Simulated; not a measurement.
MoPt₂ in space group Immm (No. 71; Mo on 2a, Pt on 4i) under volume change, plane-wave PAW PBE, shape and atoms relaxed at each volume.

| V (Å³/atom) | E − E(relaxed) (meV/atom) | P (GPa) |
|---|---|---|
| 14.004 | 127.7 | 32.46 |
| 14.465 | 53.2 | 19.64 |
| 14.927 | 12.5 | 8.93 |
| 15.389 | 0.0 | -0.01 |
| 15.850 | 11.1 | -7.46 |
| 16.312 | 41.8 | -13.64 |
| 16.774 | 88.7 | -18.76 |

Q: What does a third-order Birch–Murnaghan fit give for V₀, B₀ and B′?

A: V₀ = 15.39 Å³/atom, B₀ = 271 GPa, B′ = 5.1.

The workflow started from a Materials Project entry (that database holds measured and hypothetical structures alike); the Crystallography Open Database files this formula in space group No. 71, but the cells were not matched. Its standing as an ambient phase is unchecked. The PBE relaxation kept the symmetry of its start; of distortions, only those at the zone centre were tested. No spin polarisation was allowed. Spin–orbit coupling is left out wherever it is not named.

Potentials: the later of the program's two PAW sets.
